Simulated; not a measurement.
Relaxation of a generated cell, Sn built in the AFLOW prototype A_hP6_194_h (as in C); 6 atoms in the cell, which starts as P6₃/mmc (No. 194), hP6; a = b = 6.937 Å, c = 3.947 Å, α = β = 90.00°, γ = 120.00°. Computed with PBE (plane waves to 420 eV, PAW, scalar-relativistic). Γ-centred k-mesh 6×6×8 on the run's cell (coarser than for final values), Fermi–Dirac smearing 0.05 eV. This is the first round of the run.

The optimiser's lines from the output (shortened; P is positive under compression):

```
relax step   1: F+E_penalty+E_count = -36129.31859233 eV  Δ(F+E_penalty+E_count) = +0.000e0 eV  max|allowed force component| = 2.894e0 eV/Å  Δτ_max = 0.0000 Å  P = +61.046 GPa  Ω = 164.495 Å³  (8 SCF iters, dr2 threshold 1.00e-7 eV, accepted)
relax step   2: F+E_penalty+E_count = -36135.90122851 eV  Δ(F+E_penalty+E_count) = -6.583e0 eV  max|allowed force component| = 4.229e-1 eV/Å  Δτ_max = 0.0314 Å  P = +35.955 GPa  Ω = 185.330 Å³  (6 SCF iters, dr2 threshold 6.00e-7 eV, accepted)
relax step   3: F+E_penalty+E_count = -36139.66297351 eV  Δ(F+E_penalty+E_count) = -3.762e0 eV  max|allowed force component| = 6.428e-2 eV/Å  Δτ_max = 0.0107 Å  P = +21.338 GPa  Ω = 205.804 Å³  (5 SCF iters, dr2 threshold 6.00e-7 eV, accepted)
relax step   4: F+E_penalty+E_count = -36142.10797509 eV  Δ(F+E_penalty+E_count) = -2.445e0 eV  max|allowed force component| = 1.053e-1 eV/Å  Δτ_max = 0.0030 Å  P = +11.179 GPa  Ω = 229.947 Å³  (6 SCF iters, dr2 threshold 6.00e-7 eV, accepted)
relax step   5: F+E_penalty+E_count = -36143.45239003 eV  Δ(F+E_penalty+E_count) = -1.344e0 eV  max|allowed force component| = 1.277e-1 eV/Å  Δτ_max = 0.0136 Å  P = +4.144 GPa  Ω = 259.496 Å³  (6 SCF iters, dr2 threshold 6.00e-7 eV, accepted)
relax step   6: F+E_penalty+E_count = -36143.77798134 eV  Δ(F+E_penalty+E_count) = -3.256e-1 eV  max|allowed force component| = 7.471e-2 eV/Å  Δτ_max = 0.0326 Å  P = +0.655 GPa  Ω = 283.042 Å³  (5 SCF iters, dr2 threshold 6.00e-7 eV, accepted)
relax step   7: F+E_penalty+E_count = -36143.78896662 eV  Δ(F+E_penalty+E_count) = -1.099e-2 eV  max|allowed force component| = 1.900e-2 eV/Å  Δτ_max = 0.0068 Å  P = +0.057 GPa  Ω = 286.331 Å³  (5 SCF iters, dr2 threshold 6.00e-7 eV, accepted)
relax step   8: F+E_penalty+E_count = -36143.78916834 eV  Δ(F+E_penalty+E_count) = -2.017e-4 eV  max|allowed force component| = 1.345e-2 eV/Å  Δτ_max = 0.0011 Å  P = -0.008 GPa  Ω = 286.905 Å³  (4 SCF iters, dr2 threshold 2.72e-8 eV, accepted)
relax step   9: F+E_penalty+E_count = -36143.78920203 eV  Δ(F+E_penalty+E_count) = -3.369e-5 eV  max|allowed force component| = 1.228e-3 eV/Å  Δτ_max = 0.0006 Å  P = -0.000 GPa  Ω = 286.821 Å³  (4 SCF iters, dr2 threshold 1.13e-8 eV, accepted)
relax step  10: F+E_penalty+E_count = -36144.02942317 eV  Δ(F+E_penalty+E_count) = -2.402e-1 eV  max|allowed force component| = 3.030e-3 eV/Å  Δτ_max = 0.0000 Å  P = +1.459 GPa  Ω = 286.821 Å³  stress off target by 1.47e0 GPa  SCF on the basis re-selected at this cell (its energy is not comparable with the rows above)  (8 SCF iters)
relax step  11: F+E_penalty+E_count = -36144.09773458 eV  Δ(F+E_penalty+E_count) = -6.831e-2 eV  max|allowed force component| = 4.361e-3 eV/Å  Δτ_max = 0.0078 Å  P = +0.477 GPa  Ω = 298.273 Å³  (5 SCF iters, dr2 threshold 6.00e-7 eV, accepted)
relax step  12: F+E_penalty+E_count = -36144.10467899 eV  Δ(F+E_penalty+E_count) = -6.944e-3 eV  max|allowed force component| = 2.341e-2 eV/Å  Δτ_max = 0.0141 Å  P = -0.089 GPa  Ω = 307.684 Å³  (5 SCF iters, dr2 threshold 6.00e-7 eV, accepted)
relax step  13: F+E_penalty+E_count = -36144.10858151 eV  Δ(F+E_penalty+E_count) = -3.903e-3 eV  max|allowed force component| = 4.253e-3 eV/Å  Δτ_max = 0.0074 Å  P = +0.010 GPa  Ω = 305.212 Å³  (5 SCF iters, dr2 threshold 8.16e-8 eV, accepted)
relax step  14: F+E_penalty+E_count = -36144.10860279 eV  Δ(F+E_penalty+E_count) = -2.128e-5 eV  max|allowed force component| = 1.763e-3 eV/Å  Δτ_max = 0.0002 Å  P = -0.004 GPa  Ω = 305.331 Å³  (5 SCF iters, dr2 threshold 3.69e-9 eV, accepted)
relax step  15: F+E_penalty+E_count = -36144.10928690 eV  Δ(F+E_penalty+E_count) = -6.841e-4 eV  max|allowed force component| = 1.741e-3 eV/Å  Δτ_max = 0.0000 Å  P = -0.004 GPa  Ω = 305.331 Å³  stress off target by 9.00e-3 GPa  SCF on the basis re-selected at this cell (its energy is not comparable with the rows above)  (7 SCF iters)
```

From the first to the last row the energy changes by -2.47 eV/atom and the volume by +85.6 %. The last row is marked as not comparable with the walk above it, whose basis was carried along; it does compare with step 1, since both stand on a basis selected at the nominal cutoff for their own cell.

Energy and pressure jump between steps 9 and 10 at one geometry, where the plane-wave basis was selected anew. While the cell walks, the set of plane waves is carried along, so its effective cutoff drifts with the strain; re-selecting it at 420 eV moved the energy by -0.040 eV/atom and the pressure by 1.5 GPa. Only step 1 and rows on a re-selected basis compare with each other.

Later rounds, restarted from the end of this one on a renewed k-mesh, logged 4 more steps and released under 0.01 eV/atom more. The final structure after all rounds: P6₃/mmc (No. 194), hP6, AFLOW prototype A_hP6_194_h (as in C); a = b = 8.586 Å, c = 4.783 Å, α = β = 90.00°, γ = 120.00°. Between re-selections the logged energies stand on a plane-wave basis carried along with the cell. No spin polarisation in the result.

The run could not lose the symmetry of its start: the end is stationary, and may be a saddle point rather than a minimum.

The relaxed structure here is a generated cell of Sn: the first start was made by placing the elements on the sites of a structure type, and the end was not matched to a known phase here, so it may be hypothetical. Known forms of Sn include space group No. 141, 227.
